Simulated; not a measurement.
SnSe (Pnma), relaxed with PBE+D3(BJ) (plane waves, PAW): a = 11.5122 Å, b = 4.1743 Å, c = 4.3709 Å, α = 90.00°, β = 90.00°, γ = 90.00°.

- gap (eV) = 0.43
- ΔH_f (eV/atom) = -0.46
- electron conductivity mass (mₑ) = 0.13

**Question.** The same phase is relaxed and computed with LDA in the same code. What are the cell and these values now?

**Answer.** a = 11.3326 Å, b = 4.1173 Å, c = 4.3129 Å, α = β = γ = 90.00°.

* **gap (eV)**: 0.33
* **ΔH_f (eV/atom)**: -0.43
* **electron conductivity mass (mₑ)**: 0.100

Weakly bound layers, chains or molecules computed without a dispersion correction, so cells and soft constants are ill determined: SnSe, Pnma (Sn on 4c, Se on 4c) with LDA. All cells were relaxed under the symmetry of their starts (and spin orders); stability against distortions was not tested throughout. Scalar-relativistic: spin–orbit coupling is off unless named, which matters more the heavier the elements.

Potentials: the earlier of the program's two PAW sets. The files were generated under PBE; for other functionals the program regenerates the frozen cores, and for LDA and PBEsol the local potential too.

The program is a plane-wave DFT code.

Formation energies count from the lowest solids of the elements computed at the same level, not from gases.
